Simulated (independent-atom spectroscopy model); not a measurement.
Microprobe k-ratios of CaGa₂As₂

Material: CaGa₂As₂, density 4.763 g/cm³ (from a DFT-relaxed cell). Simulated microprobe data: single-scattering Monte Carlo (8000 tracks, Dirac elastic cross sections, Joy-Luo stopping), k-ratios against notional pure-element standards, absorption on the way out, no fluorescence or Coster-Kronig feeding. H to Be give no line.

Beam 15 keV at normal incidence, take-off angle 40°.

| line | mass share (%) | k-ratio | k / mass fraction | escaping fraction | mean depth (nm) |
| --- | --- | --- | --- | --- | --- |
| Ca Kα | 12.2 | 0.129 | 1.06 | 0.89 | 330 |
| Ga Lα | 42.3 | 0.379 | 0.90 | 0.63 | 380 |
| As Lα | 45.5 | 0.267 | 0.59 | 0.44 | 380 |

Run: 0.77 s of CPU time on 1 thread of Intel(R) Xeon(R) Processor @ 2.60GHz (shared host), peak memory 0.87 GiB. The time includes the standards where they had not yet been cached.
